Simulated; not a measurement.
Relaxed-ion elastic tensor of AlRh (CsCl type, space group No. 221) in GPa (Voigt order), plane-wave PAW LDA; density 8.42 g/cm³, 12.81 Å³ per atom.

```json
[
 {"": "1", "1": "345", "2": "166", "3": "166", "4": "0.0", "5": "0.0", "6": "0.0"},
 {"": "2", "1": "166", "2": "345", "3": "166", "4": "0.0", "5": "0.0", "6": "0.0"},
 {"": "3", "1": "166", "2": "166", "3": "345", "4": "0.0", "5": "0.0", "6": "0.0"},
 {"": "4", "1": "0.0", "2": "0.0", "3": "0.0", "4": "123", "5": "0.0", "6": "0.0"},
 {"": "5", "1": "0.0", "2": "0.0", "3": "0.0", "4": "0.0", "5": "123", "6": "0.0"},
 {"": "6", "1": "0.0", "2": "0.0", "3": "0.0", "4": "0.0", "5": "0.0", "6": "123"}
]
```

### Question
Is the crystal mechanically stable?

### Answer
Yes: the smallest eigenvalue of C is 123 GPa.

### Question
Work out the Voigt, Reuss and Hill averages.

### Answer
K_V = 225, K_R = 225, K_H = 225; G_V = 110, G_R = 107, G_H = 108 GPa.

### Question
Give Young's modulus, Poisson's ratio, Pugh's ratio and the universal anisotropy index.

### Answer
E = 9KG/(3K + G) = 280 GPa; ν = 0.29; K/G = 2.08 (ductile by the Pugh limit of 1.75); A_U = 5G_V/G_R + K_V/K_R − 6 = 0.13.

### Question
Estimate the sound speeds and the Debye temperature.

### Answer
v_l = √((K + 4G/3)/ρ) = 6630 m/s, v_t = √(G/ρ) = 3590 m/s, mean 4010 m/s; Θ = (h/k)(3n/4πV)^(1/3) v_m = 510 K.

### Question
Give the Zener ratio and Young's modulus along [100], [110] and [111].

### Answer
A = 2C44/(C11 − C12) = 1.38; 1/E = S11 − 2(S11 − S12 − S44/2)Γ with Γ = 0, 1/4, 1/3 gives 237, 290, 313 GPa.

### Question
Solve the Christoffel equation for the three sound speeds along [100], [110], [111].

### Answer
Eigenvalues of C_ijkl n_j n_l equal ρv². In km/s, slowest first: [100] 3.83, 3.83, 6.40; [110] 3.26, 3.83, 6.71; [111] 3.46, 3.46, 6.81.

Space group Pm-3m (CsCl type). The first step of the workflow began from a Materials Project structure, measured or hypothetical; the Crystallography Open Database copy checked does not list it. Whether it is the stable phase at ambient conditions was not checked. The LDA relaxation kept the symmetry of its start; whether a distortion lowers the energy is not shown. The run is not spin-polarised. As this level gives no gap, shear constants depend on the k-mesh and smearing (Fermi–Dirac, 0.1 eV here).

Potentials: the earlier of the program's two PAW sets. The files were generated under PBE; for other functionals the program regenerates the frozen cores, and for LDA and PBEsol the local potential too.
